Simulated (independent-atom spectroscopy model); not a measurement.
## X-ray reflectivity of ZnO / NiO / ZnSe / SrTiO₃

Calculated: specular X-ray reflectivity by Parratt recursion with Névot-Croce roughness and Henke factors; no beam divergence or background; θ is the grazing angle of incidence, not 2θ. Photon energy 8047.8 eV; layers from the top.

| layer | density (g/cm³) | thickness (nm) | roughness of its top (nm) |
| --- | --- | --- | --- |
| ZnO | 5.04 | 32.9 | 0.37 |
| NiO | 6.08 | 14.6 | 0.6 |
| ZnSe | 5.15 | 2.71 | 0.67 |
| SrTiO₃ | 5.12 | substrate | 0.57 |

(θ (°), log₁₀ R): (0.070, 0.00), (0.090, -0.01), (0.110, -0.01), (0.130, -0.01), (0.150, -0.01), (0.170, -0.01), (0.190, -0.01), (0.210, -0.02), (0.230, -0.02), (0.250, -0.02), (0.270, -0.03), (0.290, -0.05), (0.310, -0.13), (0.330, -0.55), (0.350, -0.55), (0.370, -2.01), (0.390, -1.00), (0.410, -1.17), (0.430, -1.66), (0.450, -1.67), (0.470, -1.79), (0.490, -1.90), (0.510, -1.73), (0.530, -1.78), (0.550, -2.23), (0.570, -2.56), (0.590, -2.10), (0.610, -2.02), (0.630, -2.28), (0.650, -2.66), (0.670, -2.56), (0.690, -2.50), (0.710, -2.68), (0.730, -2.72), (0.750, -2.56), (0.770, -2.60), (0.790, -2.96), (0.810, -3.30), (0.830, -2.88), (0.850, -2.70), (0.870, -2.85), (0.890, -3.23), (0.910, -3.33), (0.930, -3.13), (0.950, -3.14), (0.970, -3.31), (0.990, -3.30), (1.010, -3.19), (1.030, -3.27), (1.050, -3.60), (1.070, -3.75), (1.090, -3.41), (1.110, -3.28), (1.130, -3.42), (1.150, -3.76), (1.170, -3.86), (1.190, -3.67), (1.210, -3.63), (1.230, -3.75), (1.250, -3.80)

The reflectivity stays below one half from 0.33° on. Away from its ends the grid shows 10 minima deeper than 0.02 in log₁₀ R, and log₁₀ R is -3.8 at 1.25°.
